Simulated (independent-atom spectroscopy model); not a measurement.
## Rb₃InS₃: ion backscattering

Material: Rb₃InS₃, density 3.244 g/cm³ (from a DFT-relaxed cell). Simulated ion backscattering from a thin film (Rutherford cross sections with L'Ecuyer screening, mean atomic weights, no energy loss or resonances); ideal resolution, and atoms about as light as the ion give no peak.

Conditions: 2 MeV ⁴He ions, scattering angle 120°.

| energy (keV) | assignment | relative intensity | kinematic factor | cross section (b/sr) |
| --- | --- | --- | --- | --- |
| 1372 | S | 18.5 | 0.6861 | 0.578 |
| 1738 | Rb | 100.0 | 0.8688 | 3.13 |
| 1801 | In | 58.4 | 0.9007 | 5.47 |

Question: How do the shares of the listed intensity compare with the atomic fractions?

Answer: Rb: 56.5 % of the intensity, 42.9 % of the atoms; In: 33.0 % of the intensity, 14.3 % of the atoms; S: 10.5 % of the intensity, 42.9 % of the atoms. The Rutherford cross section grows roughly as Z².
